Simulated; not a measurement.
TiSn: phonons across the zone

Method: DFT PBE, scalar-relativistic, plane waves, PAW. Cutoff 420 eV, 6×6×6 k-points (Γ-centred), Gaussian smearing of 0.10 eV. No spin polarisation. Phonons by linear response, acoustic sum rule imposed.

Equilibrium structure at this level:
```
Ti Sn
1.0
     5.72750    0.00000    0.00000
    -2.86375    4.96016    0.00000
     0.00000    0.00000    4.80575
Ti Sn
3 3
Direct
  0.00000 0.50000 0.00000
  0.50000 0.00000 0.00000
  0.50000 0.50000 0.00000
  0.66667 0.33333 0.50000
  0.33333 0.66667 0.50000
  0.00000 0.00000 0.00000
```

The cell was found from a proposed guess, not taken from experiment. In a metal, frequencies and elastic constants depend on the k mesh and the smearing, soft modes and shear constants most. Spin–orbit coupling is left out, which matters for heavy elements.

Force constants from linear response on a 2×2×2 q mesh.

(1) Is the structure dynamically stable on the q mesh?

(2) Give the frequencies (cm⁻¹) at the zone-boundary points of high symmetry (interpolated where a point lies off the q mesh).

Answers

(1) Yes, on this mesh: no mode is imaginary.

(2)
```csv
point,q,frequencies
M,0.500 0.000 0.000,51 62 74 77 89 95 102 124 138 161 191 205 211 218 226 235 238 244
K,0.333 0.333 0.000,48 62 82 82 98 99 99 116 116 159 213 213 215 220 231 231 232 232
A,0.000 0.000 0.500,54 73 73 75 75 83 83 146 154 154 160 202 219 219 222 222 230 270
L,0.500 0.000 0.500,56 71 72 74 76 99 122 138 139 144 216 216 217 218 219 228 229 257
H,0.333 0.333 0.500,56 69 69 74 77 116 116 129 141 141 220 221 221 221 222 222 241 241
```

The PBE phonon run behind this took 23 min of wall time on 3 threads of Intel Xeon at 2.5 GHz (Skylake/Cascade Lake), with a peak memory of 1.7 GiB. Launch command: `dft run input.yaml --threads 3 --pin off --max-ram 7680MiB --backend cpu --events-out ev --progress --plain --runs-dir out`. The host was shared with other jobs. The program was a development build.
